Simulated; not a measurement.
Input:

Input:
```yaml
crystal:
  lattice:
    - [-1.6726064436, 1.6726064436, 5.722289838]
    - [1.6726064436, -1.6726064436, 5.722289838]
    - [1.6726064436, 1.6726064436, -5.722289838]
  atoms:
    - { symbol: Nb, position: [0.2499715032, 0.2499715032, 0.0] }
    - { symbol: Nb, position: [0.9999715032, 0.4999715032, 0.5] }
    - { symbol: P, position: [0.8326584968, 0.8326584968, 0.0] }
    - { symbol: P, position: [0.5826584968, 0.0826584968, 0.5] }
kpoints:
  mp_grid: { grid: [17, 17, 17] }
basis: { xc_grid: 2 }
hamiltonian:
  xc: pbe
  pseudopotentials: { paw: { folder: ./paw }, kind: paw }
scf:
  occupations: { method: gaussian, width: 0.05 }
relax:
  f_tol: 0.01
  max_steps: 60
  cell: { stress_tol: 0.015 }
output: { eigenvalues: true }
```

Output (shortened):

```
basis.fft_grid_basis auto: the FFT boxes are laid along the combinations [[1, 0, 1], [0, 1, 1], [0, 0, 1]] of the cell's own vectors, 3.345, 3.345 and 6.192 Å …
Pseudopotential: Nb, paw, valence charge 13
Pseudopotential: P, paw, valence charge 5
Functional definition: PBE
Crystal: 4 atoms, lattice volume = 64.035 Å³
Basis set: ecut = 420 eV, 1231 PW (Γ), FFT grids on a1+a3, a2+a3, a3, exchange–correlation on 48×48×90 points (8 copies of the dense FFT grid, shifted against one another)
Bands: 22, of which v1, the nominal top of the filled ones, is band 18 counted from 1 (17 counted from 0)
Symmetry: 8 space group operations
Space group: I41md (ITA 109), of the structure as read, at distance tolerance 4.0e-5 Å
k-points: 405 of 4913 (time reversal used)
SCF iter   1: F=—  HF=-10621.454255 eV  |F-HF|=—  |Δ(HF+E_count)|=         —  Δρ=7.02e-2  dr2=4.81e0  ethr=3.10e-3  ⟨swp⟩=6.2  Hψ=48665  notcnv=0
preconditioner: auto → Kerker (q_TF=auto, 2.479 Å⁻¹)
SCF iter   2: F=—  HF=-10620.287050 eV  |F-HF|=—  |Δ(HF+E_count)|=    1.17e0  Δρ=3.17e-2  dr2=6.91e-1  ethr=3.10e-3  ⟨swp⟩=3.3  Hψ=20428  notcnv=0
SCF iter   3: F=—  HF=-10620.134887 eV  |F-HF|=—  |Δ(HF+E_count)|=   1.52e-1  Δρ=9.63e-3  dr2=3.80e-2  ethr=1.92e-3  ⟨swp⟩=2.3  Hψ=13828  notcnv=0
SCF iter   4: F=—  HF=-10620.133695 eV  |F-HF|=—  |Δ(HF+E_count)|=   1.19e-3  Δρ=1.57e-3  dr2=1.75e-3  ethr=1.06e-4  ⟨swp⟩=2.5  Hψ=16296  notcnv=0
SCF iter   5: F=—  HF=-10620.133567 eV  |F-HF|=—  |Δ(HF+E_count)|=   1.28e-4  Δρ=4.23e-4  dr2=1.75e-4  ethr=4.87e-6  ⟨swp⟩=2.3  Hψ=15154  notcnv=0
SCF iter   6: F=—  HF=-10620.133529 eV  |F-HF|=—  |Δ(HF+E_count)|=   3.77e-5  Δρ=5.66e-5  dr2=3.07e-6  ethr=4.87e-7  ⟨swp⟩=2.0  Hψ=12112  notcnv=0
SCF iter   7: F=—  HF=-10620.133507 eV  |F-HF|=—  |Δ(HF+E_count)|=   2.26e-5  Δρ=1.14e-5  dr2=1.15e-7  ethr=8.53e-9  ⟨swp⟩=2.0  Hψ=12672  notcnv=0
SCF iter   8: F=-10620.133507 eV  HF=-10620.133507 eV  |F-HF|=3.24e-10  |Δ(HF+E_count)|=  3.64e-11  Δρ=1.63e-6  dr2=1.96e-9  ethr=2.78e-10  ⟨swp⟩=5.1  Hψ=37386  notcnv=0
SCF 1 converged in 8 iterations: F = -10620.133507 eV  dr2 = 1.96e-9
relax step   1: F+E_penalty+E_count = -10620.13350685 eV  Δ(F+E_penalty+E_count) = +0.000e0 eV  max|allowed force component| = 4.478e-3 eV/Å  Δτ_max = 0.0000 Å  P = -0.037 GPa  Ω = 64.035 Å³  (8 SCF iters, dr2 threshold 1.00e-7 eV, accepted)
Crystal: 4 atoms, lattice volume = 63.977 Å³
iter 1 solved again at ethr=2.87e-7 eV; its pass at ethr=3.10e-3 eV (dr2=1.03e-4 eV) is discarded
SCF iter   1: F=—  HF=-10620.133553 eV  |F-HF|=—  |Δ(HF+E_count)|=         —  Δρ=4.28e-4  dr2=1.26e-4  ethr=2.87e-7  ⟨swp⟩=3.2  Hψ=54914  notcnv=0
preconditioner: auto → Kerker (q_TF=auto, 2.479 Å⁻¹)
SCF iter   2: F=—  HF=-10620.133507 eV  |F-HF|=—  |Δ(HF+E_count)|=   4.59e-5  Δρ=2.53e-4  dr2=4.59e-5  ethr=2.87e-7  ⟨swp⟩=1.2  Hψ=9508  notcnv=0
SCF iter   3: F=—  HF=-10620.133494 eV  |F-HF|=—  |Δ(HF+E_count)|=   1.33e-5  Δρ=3.25e-5  dr2=6.66e-7  ethr=1.28e-7  ⟨swp⟩=2.0  Hψ=12639  notcnv=0
iter 4 did not close the SCF: its close was put off for the readings that it lacked (scf_convergence_deferred on its scf_iter line)
SCF iter   4: F=-10620.133494 eV  HF=-10620.133494 eV  |F-HF|=4.59e-9  |Δ(HF+E_count)|=   6.42e-8  Δρ=8.30e-6  dr2=3.51e-8  ethr=1.85e-9  ⟨swp⟩=2.6  Hψ=14479  notcnv=0
iter 5 did not close the SCF: its close was put off for the readings that it lacked (scf_convergence_deferred on its scf_iter line)
SCF iter   5: F=-10620.133494 eV  HF=-10620.133494 eV  |F-HF|=2.91e-11  |Δ(HF+E_count)|=  4.62e-10  Δρ=1.17e-6  dr2=8.24e-10  ethr=9.76e-11  ⟨swp⟩=2.8  Hψ=13957  notcnv=0
SCF iter   6: F=-10620.133494 eV  HF=-10620.133494 eV  |F-HF|=1.82e-12  |Δ(HF+E_count)|=  3.82e-11  Δρ=2.80e-7  dr2=4.85e-11  ethr=2.29e-12  ⟨swp⟩=1.1  Hψ=24882  notcnv=0
SCF 2 converged in 6 iterations: F = -10620.133494 eV  dr2 = 4.85e-11
relax step   2: F+E_penalty+E_count = -10620.13349364 eV  Δ(F+E_penalty+E_count) = +1.321e-5 eV  max|allowed force component| = 7.850e-3 eV/Å  Δτ_max = 0.0017 Å  P = +0.045 GPa  Ω = 63.977 Å³  energy of the carried Pulay correction = +5.499e-6 eV  (6 SCF …
Crystal: 4 atoms, lattice volume = 64.008 Å³
iter 1 solved again at ethr=7.80e-8 eV; its pass at ethr=3.10e-3 eV (dr2=2.81e-5 eV) is discarded
SCF iter   1: F=—  HF=-10620.133641 eV  |F-HF|=—  |Δ(HF+E_count)|=         —  Δρ=2.24e-4  dr2=3.41e-5  ethr=7.80e-8  ⟨swp⟩=3.2  Hψ=54544  notcnv=0
preconditioner: auto → Kerker (q_TF=auto, 2.479 Å⁻¹)
SCF iter   2: F=—  HF=-10620.133612 eV  |F-HF|=—  |Δ(HF+E_count)|=   2.89e-5  Δρ=1.32e-4  dr2=1.24e-5  ethr=7.80e-8  ⟨swp⟩=1.2  Hψ=9422  notcnv=0
SCF iter   3: F=—  HF=-10620.133609 eV  |F-HF|=—  |Δ(HF+E_count)|=   3.30e-6  Δρ=1.69e-5  dr2=1.82e-7  ethr=3.45e-8  ⟨swp⟩=2.0  Hψ=12597  notcnv=0
SCF iter   4: F=—  HF=-10620.133609 eV  |F-HF|=—  |Δ(HF+E_count)|=   6.04e-8  Δρ=4.28e-6  dr2=9.19e-9  ethr=5.04e-10  ⟨swp⟩=2.5  Hψ=14337  notcnv=0
SCF iter   5: F=—  HF=-10620.133609 eV  |F-HF|=—  |Δ(HF+E_count)|=  8.55e-11  Δρ=6.06e-7  dr2=2.21e-10  ethr=2.55e-11  ⟨swp⟩=2.7  Hψ=13992  notcnv=0
SCF iter   6: F=—  HF=-10620.133609 eV  |F-HF|=—  |Δ(HF+E_count)|=  9.09e-12  Δρ=1.44e-7  dr2=1.32e-11  ethr=1.00e-12  ⟨swp⟩=1.2  Hψ=9654  notcnv=0
SCF iter   7: F=-10620.133609 eV  HF=-10620.133609 eV  |F-HF|=1.82e-12  |Δ(HF+E_count)|=    0.00e0  Δρ=2.13e-8  dr2=2.35e-13  ethr=1.00e-12  ⟨swp⟩=5.0  Hψ=35623  notcnv=0
SCF 3 converged in 7 iterations: F = -10620.133609 eV  dr2 = 2.35e-13
relax step   3: F+E_penalty+E_count = -10620.13360878 eV  Δ(F+E_penalty+E_count) = -1.019e-4 eV  max|allowed force component| = 6.937e-4 eV/Å  Δτ_max = 0.0008 Å  P =  0.000 GPa  Ω = 64.008 Å³  energy of the carried Pulay correction = +2.543e-6 eV  (7 SCF iters, accepted)
Crystal: 4 atoms, lattice volume = 64.008 Å³
iter 1 solved again at ethr=2.01e-8 eV; its pass at ethr=3.10e-3 eV (dr2=7.23e-6 eV) is discarded
SCF iter   1: F=—  HF=-10620.133627 eV  |F-HF|=—  |Δ(HF+E_count)|=         —  Δρ=3.19e-5  dr2=1.38e-8  ethr=2.01e-8  ⟨swp⟩=3.9  Hψ=75086  notcnv=0
preconditioner: auto → Kerker (q_TF=auto, 2.479 Å⁻¹)
SCF iter   2: F=—  HF=-10620.133606 eV  |F-HF|=—  |Δ(HF+E_count)|=   2.11e-5  Δρ=1.62e-5  dr2=3.52e-9  ethr=3.83e-11  ⟨swp⟩=2.0  Hψ=14548  notcnv=0
SCF iter   3: F=—  HF=-10620.133606 eV  |F-HF|=—  |Δ(HF+E_count)|=   5.68e-7  Δρ=3.66e-7  dr2=2.17e-11  ethr=9.77e-12  ⟨swp⟩=1.0  Hψ=8910  notcnv=0
iter 4 did not close the SCF: its close was put off for the readings that it lacked (scf_convergence_deferred on its scf_iter line)
SCF iter   4: F=-10620.133606 eV  HF=-10620.133606 eV  |F-HF|=3.64e-12  |Δ(HF+E_count)|=  2.02e-10  Δρ=7.70e-8  dr2=1.83e-12  ethr=1.00e-12  ⟨swp⟩=1.0  Hψ=8910  notcnv=0
iter 5 did not close the SCF: its close was put off for the readings that it lacked (scf_convergence_deferred on its scf_iter line)
SCF iter   5: F=-10620.133606 eV  HF=-10620.133606 eV  |F-HF|=0.00e0  |Δ(HF+E_count)|=    0.00e0  Δρ=2.77e-8  dr2=3.68e-13  ethr=1.00e-12  ⟨swp⟩=1.0  Hψ=8910  notcnv=0
iter 6 did not close the SCF: its close was put off for the readings that it lacked (scf_convergence_deferred on its scf_iter line)
SCF iter   6: F=-10620.133606 eV  HF=-10620.133606 eV  |F-HF|=0.00e0  |Δ(HF+E_count)|=  3.64e-12  Δρ=3.44e-9  dr2=5.30e-15  ethr=1.00e-12  ⟨swp⟩=1.0  Hψ=8910  notcnv=0
iter 7 did not close the SCF: its close was put off for the readings that it lacked (scf_convergence_deferred on its scf_iter line)
SCF iter   7: F=-10620.133606 eV  HF=-10620.133606 eV  |F-HF|=1.82e-12  |Δ(HF+E_count)|=    0.00e0  Δρ=1.64e-9  dr2=1.60e-15  ethr=1.00e-12  ⟨swp⟩=1.0  Hψ=8910  notcnv=0
SCF iter   8: F=-10620.133606 eV  HF=-10620.133606 eV  |F-HF|=0.00e0  |Δ(HF+E_count)|=  1.82e-12  Δρ=2.66e-10  dr2=3.51e-17  ethr=1.00e-12  ⟨swp⟩=2.1  Hψ=23821  notcnv=0
SCF 4 converged in 8 iterations: F = -10620.133606 eV  dr2 = 3.51e-17
relax step   4: F+E_penalty+E_count = -10620.13360630 eV  Δ(F+E_penalty+E_count) = +2.480e-6 eV  max|allowed force component| = 6.930e-4 eV/Å  Δτ_max = 0.0000 Å  P =  0.000 GPa  Ω = 64.008 Å³  stress off target by 3.85e-3 GPa  SCF on the basis re-selected at …
basis re-selected at this cell: Δ(F+E_penalty+E_count) = +2.480e-6 eV, ΔP = +0.000 GPa vs the last step
the relaxation is at rest under the 8 symmetry operations that the run kept from its start: a minimum is not shown …
SCF converged after 8 iterations
Stability not checked: this state was not tested for a lower state beside it, because too few of the mixer's solves of this state at the end of the SCF gave a …
Free energy (F): -10620.133606 eV
Harris-Foulkes:  -10620.133606 eV  (|F-HF|=0.00e0)
Internal energy: -10620.133046 eV  (E = F + TS)
E sigma→0 (E₀):  -10620.133326 eV
Entropy (-TS):   -0.000560 eV (-0.140 meV/atom)
Fermi energy:    14.969666 eV
--- Per-component energies (eV) ---
  E_band       = -143.547149
  E_kinetic    = 887.408186
  E_local      = -1619.921829  (includes V_loc(G=0)·N_el)
  E_nonlocal   = 251.926641
  E_hartree    = 557.192601
  E_xc         = -480.474766
  E_vxc        = -527.796279  (∫ρ·V_xc dr)
  E_paw        = -7280.139037  (= ΣΔE_a)
  E_vpaw       = -249.549161  (= ΣTr[D̂ρ^β])
  E_aug_tail   = 0.000091  (compensation charges beyond the density's cutoff)
  E_ewald      = -2936.124933
  E_smearing   = -0.000560  (= −TS)
  E_closure    =  0.000000  (closes the sum)
  Σ components = -10620.133606   (vs F -10620.133606, Δ=0.00e0)
  [band-id]    e_kinetic+e_local+e_nonlocal+2·e_hartree+e_vxc+e_vpaw+e_augmentation_tail = -143.547149   (vs E_band -143.547149, Δ=-1.44e-7)
--- Forces (eV/Å), atoms counted from 1 ---
  atom   1  Nb     0.00000000     0.00000000    -0.00069298
  atom   2  Nb     0.00000000     0.00000000    -0.00069298
  atom   3  P      0.00000000     0.00000000     0.00069297
  atom   4  P      0.00000000     0.00000000     0.00069297
  max |Σ_I F_I| component: 2.55e-8 eV/Å
--- Stress (GPa, compression-positive) ---
        0.001594       0.000000       0.000000
        0.000000       0.001594       0.000000
        0.000000       0.000000      -0.003845
  P = ⅓ Tr σ = -0.0002 GPa (-0.002 kbar)
--- Band table (eV; the first three rows and the last of 405) ---
  k-point 0: bands = ["-39.9467", "-39.9080", "-16.2235", "-16.0199", "-16.0199", "-15.8753", "-15.8753", "-15.8295", "2.2198", "4.6478", "8.7877", "11.9339", "12.7166", "12.7166", "12.8267", "13.2605", "13.6010", "13.6010", "15.7803", "16.5610", "17.6451", "18.1040"]
  k-point 1: bands = ["-39.9452", "-39.9072", "-16.2186", "-16.0297", "-16.0272", "-15.8856", "-15.8825", "-15.8280", "2.3142", "4.6791", "8.8352", "11.7786", "12.6431", "12.7384", "12.7525", "13.1218", "13.5983", "13.7109", "15.6298", "16.3371", "17.6208", "17.8567"]
  k-point 2: bands = ["-39.9408", "-39.9049", "-16.2051", "-16.0571", "-16.0472", "-15.9120", "-15.9028", "-15.8269", "2.5855", "4.7579", "8.9972", "11.4006", "12.2712", "12.4605", "12.4888", "13.1429", "13.8222", "13.9451", "15.3451", "15.7981", "17.5106", "17.7445"]
  k-point 404: bands = ["-39.9270", "-39.9267", "-16.0502", "-16.0292", "-16.0275", "-16.0170", "-15.8740", "-15.8656", "3.2400", "3.2499", "10.8984", "10.9635", "11.9785", "12.2141", "12.2610", "12.5824", "14.2181", "14.4762", "16.0003", "16.3855", "17.1593", "17.3052"]
--- Relaxed structure (3 steps of the walk, 2 accepted, 1 SCFs on fresh bases) ---
  F+E_penalty+E_count = -10620.13360630 eV   max|allowed force component| = 6.930e-4 eV/Å   (the final SCF, on the basis selected at the relaxed cell)
  cell:  # Å, volume = 64.0082 Å³
    - [-1.6735081227877158, 1.6735081227877158, 5.713736576194831]
    - [1.6735081227877158, -1.6735081227877158, 5.713736576194831]
    - [1.6735081227877158, 1.6735081227877158, -5.713736576194831]
  atoms:
    - { symbol: Nb, position: [0.25004045212159326, 0.25004045212159326, -1.6408368118626864e-19] }
    - { symbol: Nb, position: [1.0000404521215933, 0.5000404521215933, 0.5] }
    - { symbol: P, position: [0.8325895478784069, 0.8325895478784069, -7.44805554583317e-19] }
    - { symbol: P, position: [0.5825895478784069, 0.08258954787840674, 0.5000000000000001] }
```

Cost: very roughly 2.4 core-minutes on shared cores.

Space group I4_1md. The cell was relaxed with PBE under the symmetry of its start. No spin polarisation was allowed. Scalar-relativistic: spin–orbit coupling is off unless named, which matters more the heavier the elements.

Potentials: the earlier of the program's two PAW sets.

The program is a plane-wave DFT code.
